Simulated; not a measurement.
An input:

Input:
```yaml
crystal:
  lattice:
    - [3.3576112906, 0.0, 0.0]
    - [0.0, 3.3576112906, 0.0]
    - [0.0, 0.0, 3.3576112906]
  atoms:
    - { symbol: Ca, position: [0.0, 0.0, 0.0] }
kpoints:
  mp_grid: { grid: [12, 12, 12] }
  band_path:
    path:
      - [[0.0, 0.0, 0.0], [0.0, 0.5, 0.0], [0.5, 0.5, 0.0], [0.0, 0.0, 0.0], [0.5, 0.5, 0.5], [0.0, 0.5, 0.0]]  # Γ-X-M-Γ-R-X
      - [[0.5, 0.5, 0.5], [0.5, 0.5, 0.0]]  # R-M
    npoints: 18
basis: { xc_grid: 2 }
hamiltonian:
  xc: lda
  pseudopotentials: { kind: paw }
scf:
  n_extra_bands: 8
  convergence: { dr2_threshold: 0.0000000001 }
  occupations: { method: gaussian, width: 0.1 }
checkpoint: { write: metal.run }
output:
  forces: true
  stress: true
  eigenvalues: true
  cutoff_correction: 700 eV
  dos:
    e_range: [-15.0, 12.0]
    de: 0.05
    nscf_kmesh: { grid: [18, 18, 18] }
    projected: { site_lists: { cell: [Ca] } }
```

Task: How many symmetry operations and irreducible k-points will the run report?

Result: 48 operations, 84 of 1728 k-points.

Task: With a cutoff of 420 eV, how many plane waves at Γ?

Result: 739.

It took around 7 core-seconds (rough) on shared server cores.

Space group Pm-3m (simple cubic). This is a known high-pressure phase of the composition, computed here at zero pressure and temperature. The cell was relaxed with LDA under the symmetry of its start. At this level the phase is mechanically unstable.

Potentials: the later of the program's two PAW sets.

The program is a plane-wave DFT code.
